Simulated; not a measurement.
**Question.** Monolayer SnCH3 (capped honeycomb (chair)-type, P3m1 in the vacuum cell, 10 atoms; the methyl groups are staggered to the Sn–Sn bonds on one face and eclipsed on the other) is relaxed with DFT-r²SCAN+D4 with PAW potentials. What in-plane lattice and thickness result?

**Answer.** a = 4.638 Å; 5.98 Å between the outermost nuclei.

Valence-band maximum: at Γ. Conduction-band minimum: at Γ. Ionisation potential (Kohn–Sham): 4.16 eV. Electron affinity (Kohn–Sham): 3.46 eV. Electron effective mass, in the valley at Γ: 0.041 mₑ. Electron effective mass with spin–orbit coupling, in the valley at Γ: band 1: 0.038 mₑ; band 2: 0.037 mₑ. Hole effective mass with spin–orbit coupling, in the valley at Γ: 0.052 mₑ. Gap with spin–orbit coupling: 0.50 eV. HSE06 ionisation potential: 4.38 eV.

The layer was typed in or built on a layer type; whether it exists free-standing was not checked. The r²SCAN+D4 relaxation kept the symmetry of its start, which holds the eclipsed methyl group in place; stability against its rotation or other distortions is not shown here. Spin–orbit coupling is left out wherever it is not named.

Potentials: the later of the program's two PAW sets.
